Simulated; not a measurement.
BP2:
```yaml
crystal:
  lattice:
    - [4.54085, 0.00000, 0.00000]
    - [0.00000, 4.54085, 0.00000]
    - [0.00000, 0.00000, 30.00000]
  atoms:
    - { symbol: B, position: [0.00000, 0.00000, 0.50000] }
    - { symbol: B, position: [0.50000, 0.50000, 0.50000] }
    - { symbol: P, position: [0.16664, 0.66664, 0.53305] }
    - { symbol: P, position: [0.83336, 0.33336, 0.53305] }
    - { symbol: P, position: [0.66664, 0.83336, 0.46695] }
    - { symbol: P, position: [0.33336, 0.16664, 0.46695] }
```
The layer is periodic in x and y and isolated along z.

Relaxed with r²SCAN+D4. Special points in fractions of this cell's reciprocal vectors: M (0.500, 0.500, 0.000); Γ (0.000, 0.000, 0.000); X (0.000, 0.500, 0.000).

Problem. List the band energies nearest the Fermi level at these points for plane-wave PAW r²SCAN+D4.

Solution. In eV from the Fermi level; about four levels below and three above (degenerate sets whole), none deeper than 8.9 eV; points with the same levels are listed once.

```csv
k,below,above
M,-1.94 -1.94 -1.14 -1.14,0.09 0.09 4.43 4.43
Γ,-2.26 -1.07 -0.94 -0.94,2.67 3.32 3.32
X,-3.13 -3.13 -2.30 -2.30,0.27 0.27 3.24 3.24
```

Space group P-42_1m (buckled pentagonal (penta-graphene)-type). The layer was typed in or built on a layer type; whether it exists free-standing was not checked. The r²SCAN+D4 relaxation kept the symmetry of its start; whether a distortion lowers the energy is not shown.

Potentials: the later of the program's two PAW sets.
